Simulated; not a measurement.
MoP in space group P-6m2 (No. 187; Mo on 1a, P on 1d) at seven volumes, the unnamed program at the PBEsol level (PAW), shape and atoms relaxed at each. One row is withheld.

```
V (Å³/atom)  P (GPa)
-----------  -------
12.860         26.94
13.284         16.49
13.708             ?
14.132          0.00
14.555         -6.48
14.979        -11.98
15.403        -16.66
```

Fit the shown pressures and predict the withheld one.

P = (3/2)B₀(x^(7/2) − x^(5/2))[1 + (3/4)(B′ − 4)(x − 1)] with x = (V₀/V)^(2/3). Least squares on the six rows gives V₀ = 14.131 Å³/atom, B₀ = 233 GPa, B′ = 4.32. At V = 13.708, x = 1.0205 and P = 7.56 GPa. The run itself gave 7.58 GPa.

The PBEsol relaxation kept the symmetry of its start; of distortions, only those at the zone centre were tested. No spin polarisation was allowed.

Potentials: the earlier of the program's two PAW sets. The files were generated under PBE; for other functionals the program regenerates the frozen cores, and for LDA and PBEsol the local potential too.
